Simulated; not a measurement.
Given:

Cs₂NbF₆:
```cif
data_Cs2F6Nb
_chemical_formula_sum 'Cs2 Nb1 F6'
_space_group_name_H-M_alt 'P 1'
_space_group_IT_number 1
_cell_length_a 6.36544
_cell_length_b 6.36544
_cell_length_c 4.87887
_cell_angle_alpha 90.000
_cell_angle_beta 90.000
_cell_angle_gamma 120.000
loop_
_space_group_symop_operation_xyz
  'x, y, z'
loop_
_atom_site_label
_atom_site_type_symbol
_atom_site_fract_x
_atom_site_fract_y
_atom_site_fract_z
_atom_site_occupancy
Cs1 Cs 0.66667 0.33333 0.30023 1
Cs2 Cs 0.33333 0.66667 0.69977 1
Nb1 Nb 0.00000 0.00000 0.00000 1
F1 F 0.84590 0.15410 0.79008 1
F2 F 0.15410 0.84590 0.20992 1
F3 F 0.84590 0.69180 0.79008 1
F4 F 0.15410 0.30820 0.20992 1
F5 F 0.30820 0.15410 0.79008 1
F6 F 0.69180 0.84590 0.20992 1
```
The run is spin-polarised.

This is the PBEsol-relaxed structure.

Q: All from DFT-PBEsol with PAW potentials, unless another level is named. Give the Born charges (a third of the trace).

A: Cs +1.40, Nb +4.20, F -1.17 e.

Q: Give the Bader charges.

A: Cs +0.92, Nb +2.58, F -0.74 e.

Q: Predict the electronic dielectric constant ε∞ (DFPT).

A: 4.12 (xx = yy), 2.52 (zz).

Space group P-3m1. The workflow started from a Materials Project entry (that database holds measured and hypothetical structures alike); the Crystallography Open Database files this formula in space group No. 164, but the cells were not matched. Its standing as an ambient phase is unchecked. Symmetry was held in the PBEsol relaxation; whether a distortion lowers the energy is not shown. Spin order of the final state: ferromagnetic, chosen from 4 collinear starts compared on coarse meshes (ties went to the first, and starts can fall back to one state), not a proven ground state. No Hubbard U is applied. Spin–orbit coupling is left out wherever it is not named.

Potentials: the later of the program's two PAW sets.
